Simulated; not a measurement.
SiO2 in space group P4_32_12 (No. 96; Si on 4a, O on 8b) at seven volumes, the unnamed program at the r²SCAN level (PAW), shape and atoms relaxed at each. One row is withheld.

| V (Å³/atom) | P (GPa) | gap on the k-mesh (eV) |
|---|---|---|
| 13.023 | ? | ? |
| 13.452 | 1.03 | 6.47 |
| 13.881 | 0.47 | 6.41 |
| 14.311 | 0.00 | 6.35 |
| 14.740 | -0.41 | 6.29 |
| 15.169 | -0.78 | 6.23 |
| 15.598 | -1.09 | 6.18 |

Problem. Fit the shown pressures and predict the withheld one.

Solution. P = (3/2)B₀(x^(7/2) − x^(5/2))[1 + (3/4)(B′ − 4)(x − 1)] with x = (V₀/V)^(2/3). Least squares on the six rows gives V₀ = 14.310 Å³/atom, B₀ = 14.8 GPa, B′ = 3.70. At V = 13.023, x = 1.0648 and P = 1.66 GPa. The run itself gave 1.72 GPa.

Problem. Do the same for the gap.

Solution. A parabola in y = ln(V/V₀) gives E_g = 6.35 + (-2.0)y + (0)y² eV; at y = -0.0942 that is 6.54 eV. The run gave 6.54 eV.

The workflow started from a Materials Project entry (that database holds measured and hypothetical structures alike); the Crystallography Open Database files this formula in space group No. 96, but the cells were not matched. It is α-cristobalite: No. 96 is the mirror image of No. 92, with the same energy, pressure and gap. The stable phase at ambient conditions is α-quartz (No. 152 or 154). The cell was relaxed with r²SCAN under the symmetry of its start; of distortions, only those at the zone centre were tested.

Potentials: the earlier of the program's two PAW sets. The files were generated under PBE; for other functionals the program regenerates the frozen cores, and for LDA and PBEsol the local potential too.
